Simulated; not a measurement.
An input:

Input:
```yaml
crystal:
  lattice:
    - [1.4102883867, 0.8142303797, 5.9333490887]
    - [-1.4102883867, 0.8142303797, 5.9333490887]
    - [0.0, -1.6284607594, 5.9333490887]
  atoms:
    - { symbol: Co, position: [0.5, 0.5, 0.5] }
    - { symbol: Pt, position: [0.0, 0.0, 0.0] }
    - { symbol: O, position: [0.8876453957, 0.8876453957, 0.8876453957] }
    - { symbol: O, position: [0.1123546043, 0.1123546043, 0.1123546043] }
kpoints:
  mp_grid: { grid: [17, 17, 17] }
  band_path:
    path:
      - [[0.0, 0.0, 0.0], [0.5, 0.5, 0.5], [0.8207787141, 0.1792212859, 0.5]]  # Γ-T-H_2
      - [[0.5, -0.1792212859, 0.1792212859], [0.5, 0.0, 0.0], [0.0, 0.0, 0.0], [0.3396106429, -0.3396106429, 0.0]]  # H_0-L-Γ-S_0
      - [[0.6603893571, 0.0, 0.3396106429], [0.5, 0.0, 0.5], [0.0, 0.0, 0.0]]  # S_2-F-Γ
    npoints: 16
hamiltonian:
  xc: r2scan
  pseudopotentials: { paw: { folder: ./paw }, kind: paw }
scf:
  n_extra_bands: 8
  convergence: { dr2_threshold: 0.0000000001 }
  occupations: { method: gaussian, width: 0.05 }
checkpoint: { write: metal.run }
output:
  forces: true
  stress: true
  eigenvalues: true
  cutoff_correction: 700 eV
  dos:
    e_range: [-15.0, 12.0]
    de: 0.05
    nscf_kmesh: { grid: [25, 25, 25] }
    projected: { site_lists: { cell: [Co, O, Pt] } }
```

Problem. How many symmetry operations and irreducible k-points will the run report?

Solution. 12 operations, 489 of 4913 k-points.

Problem. With a cutoff of 500 eV, how many plane waves at Γ?

Solution. 1023.

It took around 2.4 core-minutes (rough) on shared server cores.

Space group R-3m. Symmetry was held in the r²SCAN relaxation. No spin polarisation was allowed. No Hubbard U is applied. Without spin polarisation and U, an open-shell compound can come out a false metal. Scalar-relativistic: spin–orbit coupling is off unless named, which matters more the heavier the elements.

Potentials: the earlier of the program's two PAW sets. The files were generated under PBE; for other functionals the program regenerates the frozen cores, and for LDA and PBEsol the local potential too.

The program is a plane-wave DFT code.
